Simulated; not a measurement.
MgO in space group P3m1 (No. 156; Pearson symbol hP12) at seven volumes, DFT-r²SCAN with PAW potentials, shape and atoms relaxed at each. One row is withheld.

| V (Å³/atom) | P (GPa) | gap on the k-mesh (eV) |
|---|---|---|
| 10.784 | 14.05 | 4.76 |
| 11.139 | 8.70 | 4.61 |
| 11.495 | 4.03 | 4.44 |
| 11.851 | 0.00 | 4.28 |
| 12.206 | -3.49 | 4.12 |
| 12.562 | ? | ? |
| 12.917 | -9.09 | 3.82 |

Problem. Fit the shown pressures and predict the withheld one.

Solution. Third-order Birch–Murnaghan: P = (3/2)B₀(x^(7/2) − x^(5/2))[1 + (3/4)(B′ − 4)(x − 1)] with x = (V₀/V)^(2/3). Least squares on the six rows gives V₀ = 11.851 Å³/atom, B₀ = 124.5 GPa, B′ = 3.81. At V = 12.562, x = 0.9619 and P = -6.49 GPa. The run itself gave -6.50 GPa.

Problem. Do the same for the gap.

Solution. A parabola in y = ln(V/V₀) gives E_g = 4.28 + (-5.3)y + (-1)y² eV; at y = 0.0583 that is 3.97 eV. The run gave 3.97 eV.

The workflow started from a Materials Project entry (that database holds measured and hypothetical structures alike); the Crystallography Open Database copy checked does not list it. It is not the phase usual at ambient conditions (space group No. 225). The r²SCAN relaxation kept the symmetry of its start; whether a distortion lowers the energy is not shown.

Potentials: the later of the program's two PAW sets.
